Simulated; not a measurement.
# Co2Ge: computed property card

Co2Ge:
```
Co2Ge
1.0
    4.98443     0.00000     0.00000
    0.00000     3.82268     0.00000
    0.00000     0.00000     7.14270
Co Ge
8 4
Cartesian
  1.62303   0.95567   6.69581
  3.36140   2.86701   0.44689
  0.86919   2.86701   3.12446
  4.11525   0.95567   4.01825
  4.80375   0.95567   1.59912
  0.18068   2.86701   5.54359
  2.67290   2.86701   5.17047
  2.31154   0.95567   1.97224
  1.47995   0.95567   4.31710
  3.50448   2.86701   2.82561
  1.01227   2.86701   0.74575
  3.97217   0.95567   6.39696
```
The run is spin-polarised; directions of the spins, atom by atom: ↑ ↑ ↑ ↑ ↑ ↑ ↑ ↑ 0 0 0 0.

Space group Pnma (No. 62); conventional cell a = 4.9844 Å, b = 3.8227 Å, c = 7.1427 Å, α = 90.00°, β = 90.00°, γ = 90.00°.

Method: DFT-r²SCAN with PAW potentials. Structure relaxed to zero pressure with the same functional. Other levels are named where they apply.

Cell and energy:

```json
{
 "volume_per_atom": "11.34 Å³",
 "density": "9.30 g/cm³",
 "Formation energy from the elements (no fitted shifts)": "0.011 eV/atom"
}
```

Electronic structure:

```json
{
 "electronic_character": "metallic (no gap)",
 "Density of states at the Fermi level": "0.58 states/eV per atom (mean over ±0.08 eV)"
}
```

Magnetism:

```json
{
  "magnetic_order": "ferromagnetic",
  "net_moment": "0.57 μB per atom"
}
```

The workflow started from a Materials Project entry (that database holds measured and hypothetical structures alike); the Crystallography Open Database copy checked does not list it. Its standing as an ambient phase is unchecked. Symmetry was held in the r²SCAN relaxation; its stability against distortions is not shown here. The final state is ferromagnetic, chosen from 2 collinear starts compared on coarse meshes (ties went to the first, and starts can fall back to one state), not a proven ground state. Other orbital occupations within this spin state were not tried. For itinerant 3d metals, meta-GGAs of the SCAN family and hybrids are commonly reported to give too large moments. Point labels and valley counts follow the cell and symmetry of the run, lower than the named group. The references are the lowest solids computed at this level, not always the standard phases. Spin–orbit coupling is left out wherever it is not named.

Potentials: the later of the program's two PAW sets.
